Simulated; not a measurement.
**How far is this ScGaS from the hull?**

These are results of DFT PBE, scalar-relativistic, plane waves, PAW, not measurements. All cells share a 420 eV cutoff and Γ-centred k meshes spaced at most about 0.3 Å⁻¹ (about 0.25 or finer for metals, 2π included). No spin polarisation.

Energies over the elements count from the elements' standard structures at the same level, with no fitted energy shifts.

These are static total energies at zero pressure. The reference form of S is held partly by dispersion forces, which this level lacks.

The competitors are the elements and 11 reference phases of this chemical system (from databases or known types, among them Ga2S3, GaS, Sc2S3, Sc3Ga, Sc3Ga2, Sc3Ga5, Sc5Ga3, ScGa), relaxed at the same level; other known phases may be missing.

The candidate was reached from: PrTiGe type (P4/nmm).

```yaml
crystal:
  lattice:
    - [3.64291, 0.00000, 0.00000]
    - [0.00000, 3.64291, 0.00000]
    - [0.00000, 0.00000, 8.47335]
  atoms:
    - { symbol: Sc, position: [0.50000, 0.00000, 0.69079] }
    - { symbol: Sc, position: [0.00000, 0.50000, 0.30921] }
    - { symbol: Ga, position: [0.00000, 0.00000, 0.00000] }
    - { symbol: Ga, position: [0.50000, 0.50000, 0.00000] }
    - { symbol: S, position: [0.50000, 0.00000, 0.37379] }
    - { symbol: S, position: [0.00000, 0.50000, 0.62621] }
```

The lowest competing mixture at this composition:

| phase | space group | source | share of atoms | ΔE_f (eV/atom) |
| --- | --- | --- | --- | --- |
| ScGa3 | Pm-3m (No. 221) | COD | 0.4444 | -0.498 |
| Sc2S3 | Fddd (No. 70) | Materials Project | 0.5556 | -1.936 |

Question: What are the hull's energy here, the candidate's formation energy and its margin?

Answer: The hull lies at -1.297 eV/atom, the weighted sum of the last column. The candidate has -1.130 eV/atom, which is 167 meV/atom above it. The candidate matches no cell in the subsets of the Crystallography Open Database and the Materials Project at hand. It is metastable at best. Whether it is a true minimum wasn't tested by phonons.
